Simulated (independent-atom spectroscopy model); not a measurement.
Ion backscattering of PrSiRu₂C

Material: PrSiRu₂C, density 7.948 g/cm³ (from a DFT-relaxed cell). Simulated ion backscattering from a thin film (Rutherford cross sections with L'Ecuyer screening, mean atomic weights, no energy loss or resonances); ideal resolution, and atoms about as light as the ion give no peak.

Conditions: 2.3 MeV ⁴He ions, scattering angle 165°.

| energy (keV) | assignment | relative intensity | kinematic factor | cross section (b/sr) |
| --- | --- | --- | --- | --- |
| 588 | C | 0.75 | 0.2559 | 0.0291 |
| 1308 | Si | 4.9 | 0.5688 | 0.191 |
| 1968 | Ru | 100.0 | 0.8557 | 1.94 |
| 2057 | Pr | 89.7 | 0.8943 | 3.49 |

Problem. How do the shares of the listed intensity compare with the atomic fractions?

Solution. Ru: 51.2 % of the intensity, 40.0 % of the atoms; Pr: 45.9 % of the intensity, 20.0 % of the atoms; Si: 2.5 % of the intensity, 20.0 % of the atoms; C: 0.4 % of the intensity, 20.0 % of the atoms. The Rutherford cross section grows roughly as Z².
